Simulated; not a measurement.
# V3Sb4: balancing the decomposition

All numbers below come from DFT PBE, scalar-relativistic, plane waves, PAW. All cells share a 420 eV cutoff and Γ-centred k meshes spaced at most about 0.3 Å⁻¹ (about 0.25 or finer for metals, 2π included). Spin is collinear in cells that carry moments; the others ran without spin or lost their moments.

Energies over the elements count from the elements' standard structures at the same level, with no fitted energy shifts.

All energies are static (0 K, no zero-point motion). Spin–orbit coupling, which can matter for Sb, is left out. The magnetic state reached may not be the lowest.

A trial structure of V3Sb4 (reached from: In3S4 type (Fd-3m); relaxed: space group Fd-3m (No. 227), a = 11.376 Å) has a formation energy of 0.433 eV/atom. At its composition the lowest mixture among the elements and 4 reference phases computed alike (others may be missing) consists of these:

```json
{"phase": "Sb (solid)", "source": "element", "ΔE_f (eV/atom)": "-0.002"}
{"phase": "V3Sb (Pm-3n)", "source": "Materials Project", "ΔE_f (eV/atom)": "-0.212"}
```

The lowest database cell of Sb (-0.002) lies slightly below the reference, hence the non-zero entry.

Q: Write the balanced decomposition and find its energy per atom, per formula unit and per mole of formula units.

A: Balancing V and Sb gives V3Sb4 → 3 Sb + V3Sb. The left side holds 7 atoms, and the products take 3/7 (Sb) and 4/7 (V3Sb) of them. The mixture therefore lies at 3/7 × (-0.002) + 4/7 × (-0.212) = -0.122 eV/atom. The reaction energy is -0.122 − (0.433) = -0.555 eV/atom. Times 7 atoms that is -3.885 eV per V3Sb4, and times 96.485 it is -375 kJ per mole of V3Sb4. Decomposition is downhill, so the trial structure is unstable against this mixture.
